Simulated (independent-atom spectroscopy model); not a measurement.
Peak areas are calculated for a homogeneous solid (computed cross sections, dipole angular factors, TPP-2M paths, tabulated binding energies of the elements, no chemical shifts). The TPP-2M gap parameter is set to 0, which shortens the paths if the solid is an insulator. Listed are full shells bound by more than 14 eV, with kinetic energy above 150 eV and area above 1 % of the strongest (a doublet is listed only if both partners pass the cuts on binding and kinetic energy, and then whole if its stronger partner passes 1 %); Auger lines and the 2s levels of N, O and F are left out, and shallow levels are bands in real solids. Conditions: photon energy 1486.7 eV, 45° between source and analyser; density 11.649 g/cm³.

Question: Every element of the compound shows at least one peak. Which elements are present, and in what ratio?

```tsv
binding energy (eV)	relative intensity
47.2	13.0
64.5	10.6
82.3	5.6
83.1	4.3
99.9	100.0
104.0	78.5
127.0	4.1
358.8	97.4
378.2	66.9
576.6	40.9
638.7	55.3
649.9	28.4
680.2	13.2
769.1	21.7
802.2	10.0
```

In this model the signal per atom, relative to the largest, is 0.553 for the peak at 638.7, 1.00 for the peak at 99.9.

Answer: MnHg. Assignments: 47.2 Mn 3p, 64.5 Hg 5p3/2, 82.3 Mn 3s, 83.1 Hg 5p1/2, 99.9 Hg 4f7/2, 104.0 Hg 4f5/2, 127.0 Hg 5s, 358.8 Hg 4d5/2, 378.2 Hg 4d3/2, 576.6 Hg 4p3/2, 638.7 Mn 2p3/2, 649.9 Mn 2p1/2, 680.2 Hg 4p1/2, 769.1 Mn 2s, 802.2 Hg 4s. Intensity over signal per atom gives Mn 55.3/0.553 ≈ 100, Hg 100.0/1.00 ≈ 100, in the ratio 1 : 1.
